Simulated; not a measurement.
GaN:
```xyz
2
Lattice="0.0000 2.1084 2.1084 2.1084 0.0000 2.1084 2.1084 2.1084 0.0000" Properties=species:S:1:pos:R:3 pbc="T T T"
N      0.0000     0.0000     0.0000
Ga     2.1084     2.1084     2.1084
```

Relaxed with r²SCAN.

Problem. Give charges and volumes of the independent atoms from Bader basins, DFT-r²SCAN with PAW potentials.

Solution. 

```json
[
 {"atom": "N1", "Bader charge (e)": "-1.76", "Bader volume (Å³)": "11.3"},
 {"atom": "Ga2", "Bader charge (e)": "+1.76", "Bader volume (Å³)": "7.4"}
]
```

Space group Fm-3m (rock salt). This is a known high-pressure phase of the composition, computed here at zero pressure and temperature. The cell was relaxed with r²SCAN under the symmetry of its start; phonons on a q-mesh show no instability.

Potentials: the later of the program's two PAW sets.
